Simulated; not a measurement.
Structure relaxation, Al₂Au

The start is a database structure of Al2Au (Materials Project). The structure is fully relaxed (lattice and positions, P = 0) with PBEsol (plane waves to 420 eV, PAW, scalar-relativistic). The first steps use a coarse 9×9×9 k-mesh.

The start:
```
Al2Au
1.0
    0.00000     3.00233     3.00233
    3.00233     0.00000     3.00233
    3.00233     3.00233     0.00000
Al Au
2 1
Direct
  0.25000   0.25000   0.25000
  0.75000   0.75000   0.75000
  0.00000   0.00000   0.00000
```

- Outcome = The space group stays Fm-3m (No. 225) (the run could not lower it); the end is AFLOW prototype AB2_cF12_225_a_c (C1, as in CaF2), with 3 atoms in the primitive cell
- Energy released = under 0.01 eV/atom
- Shortest distances (start → end) = The closest pairs of elements (up to four, under 3.6 Å), start → end: Al–Au 2.60 → 2.60 Å; Al–Al 3.00 → 3.00 Å
- Band gap at the end = zero (metallic)
- Optimiser moves = 3

Relaxed structure:

```cif
data_Al8Au4
_chemical_formula_sum 'Al8 Au4'
_space_group_name_H-M_alt 'Fm-3m'
_space_group_IT_number 225
_space_group_name_Hall '-F 4 2 3'
_cell_length_a 6.00221
_cell_length_b 6.00221
_cell_length_c 6.00221
_cell_angle_alpha 90.000
_cell_angle_beta 90.000
_cell_angle_gamma 90.000
loop_
_atom_site_label
_atom_site_type_symbol
_atom_site_symmetry_multiplicity
_atom_site_Wyckoff_symbol
_atom_site_fract_x
_atom_site_fract_y
_atom_site_fract_z
_atom_site_occupancy
Al1 Al 8 c 0.25000 0.25000 0.25000 1
Au1 Au 4 a 0.00000 0.00000 0.00000 1
```
(The calculation used a cell of 3 atoms; values per cell refer to that cell.)

Final values are on a 13×13×13 k-mesh of the relaxed cell. No spin polarisation in the result.

The run could not lose the symmetry of its start.

All atoms sit on sites fixed by symmetry, so only the cell could relax.
